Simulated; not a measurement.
Input:

Input:
```yaml
crystal:
  lattice:
    - [0.0, 2.6748104438, 2.6748104438]
    - [2.6748104438, 0.0, 2.6748104438]
    - [2.6748104438, 2.6748104438, 0.0]
  atoms:
    - { symbol: La, position: [0.0, 0.0, 0.0] }
    - { symbol: C, position: [0.5, 0.5, 0.5] }
kpoints:
  mp_grid: { grid: [28, 28, 28] }
hamiltonian:
  xc: pbesol
  pseudopotentials: { paw: { folder: ./paw }, kind: paw }
scf:
  occupations: { method: fermi_dirac, width: 0.1 }
elastic: { mode: relaxed_ion, stencil: two_point, amplitude: 0.005, f_tol: 0.0005 }
```

Output (shortened):

```
Pseudopotential: La, paw, valence charge 11
Pseudopotential: C, paw, valence charge 4
Functional definition: PBEsol
Crystal: 2 atoms, lattice volume = 38.274 Å³
Basis set: ecut = 420 eV, 725 PW (Γ), exchange–correlation on 54×54×54 points (8 copies of the dense FFT grid, shifted against one another)
Bands: 12, of which v1, the nominal top of the filled ones, is band 8 counted from 1 (7 counted from 0)
Symmetry: 48 space group operations
Space group: Fm-3m (ITA 225), of the structure as read, at distance tolerance 3.4e-5 Å
k-points: 624 of 21952
SCF iter   1: F=—  HF=-6407.539011 eV  |F-HF|=—  |Δ(HF+E_count)|=         —  Δρ=3.37e-2  dr2=7.17e-1  ethr=3.10e-3  ⟨swp⟩=3.8  Hψ=35885  notcnv=0
preconditioner: auto → none
SCF iter   2: F=—  HF=-6407.429552 eV  |F-HF|=—  |Δ(HF+E_count)|=   1.09e-1  Δρ=1.72e-2  dr2=9.78e-2  ethr=3.10e-3  ⟨swp⟩=2.1  Hψ=16202  notcnv=0
SCF iter   3: F=—  HF=-6407.424230 eV  |F-HF|=—  |Δ(HF+E_count)|=   5.32e-3  Δρ=7.92e-3  dr2=4.34e-2  ethr=6.52e-4  ⟨swp⟩=1.6  Hψ=7873  notcnv=0
SCF iter   4: F=—  HF=-6407.416808 eV  |F-HF|=—  |Δ(HF+E_count)|=   7.42e-3  Δρ=8.73e-4  dr2=2.82e-4  ethr=2.89e-4  ⟨swp⟩=2.0  Hψ=12557  notcnv=0
SCF iter   5: F=—  HF=-6407.416949 eV  |F-HF|=—  |Δ(HF+E_count)|=   1.41e-4  Δρ=1.68e-4  dr2=1.94e-5  ethr=1.88e-6  ⟨swp⟩=2.2  Hψ=14792  notcnv=0
SCF iter   6: F=—  HF=-6407.416942 eV  |F-HF|=—  |Δ(HF+E_count)|=   7.15e-6  Δρ=3.36e-5  dr2=7.60e-7  ethr=1.30e-7  ⟨swp⟩=2.8  Hψ=12347  notcnv=0
SCF iter   7: F=—  HF=-6407.416942 eV  |F-HF|=—  |Δ(HF+E_count)|=   1.37e-7  Δρ=3.41e-6  dr2=5.30e-9  ethr=5.06e-9  ⟨swp⟩=2.2  Hψ=10546  notcnv=0
SCF iter   8: F=—  HF=-6407.416942 eV  |F-HF|=—  |Δ(HF+E_count)|=  3.56e-10  Δρ=3.07e-7  dr2=2.34e-11  ethr=3.53e-11  ⟨swp⟩=2.0  Hψ=11942  notcnv=0
SCF iter  10: F=-6407.416942 eV  HF=-6407.416942 eV  |F-HF|=1.82e-12  |Δ(HF+E_count)|=  9.09e-13  Δρ=2.06e-9  dr2=1.50e-15  ethr=1.00e-12  ⟨swp⟩=5.1  Hψ=28039  notcnv=0
the search or the solves at the SCF's close seem to have found levels that the self-consistency loop had missed (the run counts 3) …
SCF 1 converged in 10 iterations: F = -6407.416942 eV  dr2 = 1.50e-15
Crystal: 2 atoms, lattice volume = 38.083 Å³
Symmetry: 16 space group operations
k-points: 1639 of 21952
iter 1 solved again at ethr=1.24e-6 eV; its pass at ethr=3.10e-3 eV (dr2=1.86e-4 eV) is discarded
SCF iter   1: F=—  HF=-6407.416420 eV  |F-HF|=—  |Δ(HF+E_count)|=         —  Δρ=7.45e-4  dr2=1.70e-4  ethr=1.24e-6  ⟨swp⟩=2.0  Hψ=188472  notcnv=0
preconditioner: auto → none
SCF iter   2: F=—  HF=-6407.416414 eV  |F-HF|=—  |Δ(HF+E_count)|=   5.84e-6  Δρ=4.96e-4  dr2=1.21e-4  ethr=1.13e-6  ⟨swp⟩=2.0  Hψ=26211  notcnv=0
SCF iter   3: F=—  HF=-6407.416389 eV  |F-HF|=—  |Δ(HF+E_count)|=   2.47e-5  Δρ=2.19e-4  dr2=7.48e-6  ethr=8.10e-7  ⟨swp⟩=2.0  Hψ=25769  notcnv=0
SCF iter   4: F=—  HF=-6407.416388 eV  |F-HF|=—  |Δ(HF+E_count)|=   1.55e-6  Δρ=3.76e-5  dr2=2.32e-7  ethr=4.98e-8  ⟨swp⟩=1.3  Hψ=21119  notcnv=0
SCF iter   5: F=—  HF=-6407.416388 eV  |F-HF|=—  |Δ(HF+E_count)|=   3.44e-8  Δρ=3.01e-6  dr2=2.31e-9  ethr=1.54e-9  ⟨swp⟩=2.1  Hψ=25649  notcnv=0
SCF iter   6: F=—  HF=-6407.416388 eV  |F-HF|=—  |Δ(HF+E_count)|=  7.38e-10  Δρ=5.92e-7  dr2=8.20e-11  ethr=1.54e-11  ⟨swp⟩=2.0  Hψ=31227  notcnv=0
SCF iter   7: F=—  HF=-6407.416388 eV  |F-HF|=—  |Δ(HF+E_count)|=  2.64e-11  Δρ=7.96e-8  dr2=1.57e-12  ethr=5.47e-13 (applied; sched 1.00e-12)  ⟨swp⟩=2.7  Hψ=28537  notcnv=0
SCF iter   8: F=-6407.416388 eV  HF=-6407.416388 eV  |F-HF|=1.82e-12  |Δ(HF+E_count)|=  4.55e-12  Δρ=8.60e-9  dr2=1.94e-14  ethr=1.00e-12  ⟨swp⟩=4.6  Hψ=66680  notcnv=0
SCF 2 converged in 8 iterations: F = -6407.416388 eV  dr2 = 1.94e-14
Crystal: 2 atoms, lattice volume = 38.466 Å³
Basis set: ecut = 420 eV, 741 PW (Γ), exchange–correlation on 54×54×54 points (8 copies of the dense FFT grid, shifted against one another)
iter 1 solved again at ethr=8.36e-9 eV; its pass at ethr=3.10e-3 eV (dr2=1.25e-6 eV) is discarded
SCF iter   1: F=—  HF=-6407.417291 eV  |F-HF|=—  |Δ(HF+E_count)|=         —  Δρ=5.45e-5  dr2=1.24e-6  ethr=8.36e-9  ⟨swp⟩=2.2  Hψ=180334  notcnv=0
preconditioner: auto → none
SCF iter   2: F=—  HF=-6407.417290 eV  |F-HF|=—  |Δ(HF+E_count)|=   1.26e-6  Δρ=3.88e-5  dr2=8.61e-7  ethr=8.24e-9  ⟨swp⟩=2.0  Hψ=26206  notcnv=0
SCF iter   3: F=—  HF=-6407.417290 eV  |F-HF|=—  |Δ(HF+E_count)|=   1.79e-7  Δρ=1.09e-5  dr2=2.57e-8  ethr=5.74e-9  ⟨swp⟩=2.0  Hψ=25777  notcnv=0
SCF iter   4: F=—  HF=-6407.417290 eV  |F-HF|=—  |Δ(HF+E_count)|=   4.43e-9  Δρ=2.40e-6  dr2=7.61e-10  ethr=1.71e-10  ⟨swp⟩=2.3  Hψ=25115  notcnv=0
SCF iter   5: F=—  HF=-6407.417290 eV  |F-HF|=—  |Δ(HF+E_count)|=  1.74e-10  Δρ=1.58e-7  dr2=4.28e-12  ethr=5.07e-12  ⟨swp⟩=2.1  Hψ=29103  notcnv=0
SCF iter   6: F=—  HF=-6407.417290 eV  |F-HF|=—  |Δ(HF+E_count)|=  1.82e-12  Δρ=3.77e-8  dr2=3.63e-13  ethr=2.86e-14 (applied; sched 1.00e-12)  ⟨swp⟩=2.1  Hψ=31945  notcnv=0
SCF iter   7: F=-6407.417290 eV  HF=-6407.417290 eV  |F-HF|=2.73e-12  |Δ(HF+E_count)|=  9.09e-13  Δρ=4.45e-9  dr2=4.17e-15  ethr=1.00e-12  ⟨swp⟩=4.1  Hψ=64496  notcnv=0
SCF 3 converged in 7 iterations: F = -6407.417290 eV  dr2 = 4.17e-15
Crystal: 2 atoms, lattice volume = 38.274 Å³
Basis set: ecut = 420 eV, 729 PW (Γ), exchange–correlation on 54×54×54 points (8 copies of the dense FFT grid, shifted against one another)
Symmetry: 8 space group operations
k-points: 3060 of 21952
iter 1 solved again at ethr=7.00e-8 eV; its pass at ethr=3.10e-3 eV (dr2=1.05e-5 eV) is discarded
SCF iter   1: F=—  HF=-6407.416807 eV  |F-HF|=—  |Δ(HF+E_count)|=         —  Δρ=1.79e-4  dr2=7.84e-6  ethr=7.00e-8  ⟨swp⟩=2.4  Hψ=360787  notcnv=0
preconditioner: auto → none
SCF iter   2: F=—  HF=-6407.416806 eV  |F-HF|=—  |Δ(HF+E_count)|=   1.28e-6  Δρ=7.28e-5  dr2=9.46e-7  ethr=5.22e-8  ⟨swp⟩=2.0  Hψ=50837  notcnv=0
SCF iter   3: F=—  HF=-6407.416806 eV  |F-HF|=—  |Δ(HF+E_count)|=   3.07e-7  Δρ=2.23e-5  dr2=1.27e-7  ethr=6.31e-9  ⟨swp⟩=2.0  Hψ=44029  notcnv=0
SCF iter   4: F=—  HF=-6407.416807 eV  |F-HF|=—  |Δ(HF+E_count)|=   9.89e-8  Δρ=2.11e-5  dr2=2.79e-7  ethr=8.48e-10  ⟨swp⟩=2.0  Hψ=49264  notcnv=0
SCF iter   5: F=—  HF=-6407.416807 eV  |F-HF|=—  |Δ(HF+E_count)|=   5.83e-8  Δρ=6.28e-7  dr2=6.92e-11  ethr=8.48e-10  ⟨swp⟩=2.0  Hψ=48819  notcnv=0
SCF iter   6: F=—  HF=-6407.416807 eV  |F-HF|=—  |Δ(HF+E_count)|=  4.37e-11  Δρ=1.27e-7  dr2=3.85e-12  ethr=4.62e-13 (applied; sched 1.00e-12)  ⟨swp⟩=2.0  Hψ=60101  notcnv=0
SCF iter   7: F=—  HF=-6407.416807 eV  |F-HF|=—  |Δ(HF+E_count)|=  1.82e-12  Δρ=3.06e-8  dr2=4.26e-13  ethr=2.57e-14 (applied; sched 1.00e-12)  ⟨swp⟩=2.0  Hψ=60922  notcnv=0
SCF iter   8: F=-6407.416807 eV  HF=-6407.416807 eV  |F-HF|=2.73e-12  |Δ(HF+E_count)|=  5.46e-12  Δρ=5.67e-9  dr2=3.49e-15  ethr=1.00e-12  ⟨swp⟩=4.0  Hψ=120522  notcnv=0
SCF 4 converged in 8 iterations: F = -6407.416807 eV  dr2 = 3.49e-15
Crystal: 2 atoms, lattice volume = 38.274 Å³
iter 1 solved again at ethr=1.98e-10 eV; its pass at ethr=3.10e-3 eV (dr2=2.97e-8 eV) is discarded
SCF iter   1: F=—  HF=-6407.416808 eV  |F-HF|=—  |Δ(HF+E_count)|=         —  Δρ=7.67e-6  dr2=2.87e-8  ethr=1.98e-10  ⟨swp⟩=2.7  Hψ=352999  notcnv=0
preconditioner: auto → none
SCF iter   2: F=—  HF=-6407.416807 eV  |F-HF|=—  |Δ(HF+E_count)|=   1.04e-6  Δρ=5.93e-6  dr2=1.92e-8  ethr=1.91e-10  ⟨swp⟩=2.0  Hψ=48792  notcnv=0
SCF iter   3: F=—  HF=-6407.416807 eV  |F-HF|=—  |Δ(HF+E_count)|=   3.90e-9  Δρ=1.77e-6  dr2=8.91e-10  ethr=1.28e-10  ⟨swp⟩=2.0  Hψ=48242  notcnv=0
SCF iter   4: F=—  HF=-6407.416807 eV  |F-HF|=—  |Δ(HF+E_count)|=  1.91e-10  Δρ=3.94e-7  dr2=3.15e-11  ethr=5.94e-12  ⟨swp⟩=2.2  Hψ=45501  notcnv=0
SCF iter   5: F=—  HF=-6407.416807 eV  |F-HF|=—  |Δ(HF+E_count)|=  2.64e-11  Δρ=3.91e-8  dr2=2.91e-13  ethr=2.10e-13 (applied; sched 1.00e-12)  ⟨swp⟩=1.1  Hψ=37341  notcnv=0
SCF iter   6: F=-6407.416807 eV  HF=-6407.416807 eV  |F-HF|=6.37e-12  |Δ(HF+E_count)|=  9.09e-13  Δρ=4.23e-9  dr2=2.42e-15  ethr=1.00e-12  ⟨swp⟩=4.3  Hψ=120802  notcnv=0
SCF 5 converged in 6 iterations: F = -6407.416807 eV  dr2 = 2.42e-15
SCF converged after 10 iterations
Free energy (F): -6407.416942 eV
Harris-Foulkes:  -6407.416942 eV  (|F-HF|=1.82e-12)
Internal energy: -6407.320315 eV  (E = F + TS)
E sigma→0 (E₀):  -6407.368628 eV
Entropy (-TS):   -0.096627 eV (-48.313 meV/atom)
Fermi energy:    11.186687 eV
--- Per-component energies (eV) ---
  E_band       = -2.807163
  E_kinetic    = 268.714824
  E_local      = -303.837091  (includes V_loc(G=0)·N_el)
  E_nonlocal   = 113.117148
  E_hartree    = 101.114547
  E_xc         = -188.252815
  E_vxc        = -202.074286  (∫ρ·V_xc dr)
  E_paw        = -5423.936462  (= ΣΔE_a)
  E_vpaw       = -80.956864  (= ΣTr[D̂ρ^β])
  E_aug_tail   = 0.000012  (compensation charges beyond the density's cutoff)
  E_ewald      = -974.430614
  E_core_change = 0.190137  (= ΣΔE_core)
  E_smearing   = -0.096627  (= −TS)
  E_closure    = 0.000000  (closes the sum)
  Σ components = -6407.416942   (vs F -6407.416942, Δ=0.00e0)
  [band-id]    e_kinetic+e_local+e_nonlocal+2·e_hartree+e_vxc+e_vpaw+e_augmentation_tail = -2.807163   (vs E_band -2.807163, Δ=1.50e-7)
--- Forces (eV/Å), atoms counted from 1 ---
  atom   1  La     0.00000000     0.00000000     0.00000000
  atom   2  C      0.00000000     0.00000000     0.00000000
  max |Σ_I F_I| component: 0.0 eV/Å
--- Stress (GPa, compression-positive) ---
        0.381069       0.000000       0.000000
        0.000000       0.381069       0.000000
        0.000000       0.000000       0.381069
  P = ⅓ Tr σ = 0.3811 GPa (3.811 kbar)
--- Band table (eV; the first three rows and the last of 624) ---
  k-point 0: bands = ["-19.8576", "-2.9527", "-2.9527", "-2.9527", "2.4454", "11.6118", "11.6118", "11.6118", "13.8439", "13.8439", "13.8439", "14.2686"]
  k-point 1: bands = ["-19.8550", "-2.9834", "-2.9544", "-2.9544", "2.4800", "11.5531", "11.5732", "11.5732", "13.7717", "13.8632", "13.8632", "14.3599"]
  k-point 2: bands = ["-19.8475", "-3.0719", "-2.9593", "-2.9593", "2.5800", "11.3860", "11.4640", "11.4640", "13.6509", "13.9191", "13.9191", "14.5355"]
  k-point 623: bands = ["-19.5792", "-3.9546", "-3.9546", "-3.6741", "3.2843", "9.9127", "11.3172", "11.3172", "13.9285", "13.9285", "15.0176", "15.0176"]
--- Elastic constants: 2 strain directions × 2 members + reference (group order 48) ---
  dense FFT box of the reference and of every strained cell: 27×27×27
  strains applied: 11, 23; error gains: componentwise 1.00 (the most a stress slope's error grows in a printed constant), spectral 1.73 (1 for all six strains …
  C = ∂σ_k/∂η_j (tension-positive GPa; Voigt order 11 22 33 23 13 12):
        33.875    115.693    115.693      0.000      0.000      0.000
       115.693     33.875    115.693      0.000      0.000      0.000
       115.693    115.693     33.875      0.000      0.000      0.000
         0.000      0.000      0.000     44.220      0.000      0.000
         0.000      0.000      0.000      0.000     44.220      0.000
         0.000      0.000      0.000      0.000      0.000     44.220
  reference stress σ⁰ (GPa):     -0.381     -0.381     -0.381      0.000      0.000      0.000
  C* (energy form; C + prestress term) asymmetry max|C*_kj − C*_jk| = 9.948e-14 GPa — a small one proves nothing (zero by symmetry where the batch's group is …
  moduli (Voigt/Reuss/Hill, GPa): K = 88.42/88.42/88.42   G = 10.17/263.79/136.98   E = 271.00   ν = -0.011
  mechanically stable: NO (min eigenvalue of sym C = -81.82 GPa)
  where every solve meets its electron count the energy-path curvature estimates C_jj along a normal strain and C_jj − ¼(σ⁰_aa + σ⁰_bb) along a shear (ab), of …
  strain η (Voigt 11):  stress-route row diagonal C_11 = 33.87 GPa, energy-path curvature d²(F+E_count+ΔE)/dδ²/Ω₀ = 33.82 GPa
         δ    σ_11 (GPa)             F (eV)   n_scf  n_hpsi   n_pw
    -5.000e-3      -0.5394       -6407.4163876       8  447920    757   relax 0 steps, max|allowed force component| 0.0 eV/Å
     5.000e-3      -0.2006       -6407.4172899       7  417320    763   relax 0 steps, max|allowed force component| 0.0 eV/Å
  strain η (Voigt 23):  stress-route row diagonal C_44 = 44.22 GPa, energy-path curvature d²(F+E_count+ΔE)/dδ²/Ω₀ = 44.41 GPa
         δ    σ_23 (GPa)             F (eV)   n_scf  n_hpsi   n_pw
    -5.000e-3      -0.2211       -6407.4168065       8  859337    763   relax 0 steps, max|allowed force component| 0.0 eV/Å
     5.000e-3       0.2211       -6407.4168065       6  717763    763   relax 0 steps, max|allowed force component| 0.0 eV/Å
```

Cost: roughly 4 core-minutes on shared cores.

The start of the workflow was typed in or built on a structure type; neither database checked (COD, Materials Project) lists it. Its standing as an ambient phase is unchecked. The cell was relaxed with PBEsol under the symmetry of its start. At this level the phase is dynamically unstable (imaginary phonons). Its formation energy is positive at this level, so the cell may be metastable or incomplete. As this level gives no gap, shear constants depend on the k-mesh and smearing (Fermi–Dirac, 0.1 eV here). On the denser mesh and wider smearing of the elastic run this cell carries a stress of 0.4 GPa. Spin–orbit coupling is left out wherever it is not named.

Potentials: the earlier of the program's two PAW sets. The files were generated under PBE; for other functionals the program regenerates the frozen cores, and for LDA and PBEsol the local potential too.

The program is a plane-wave DFT code.
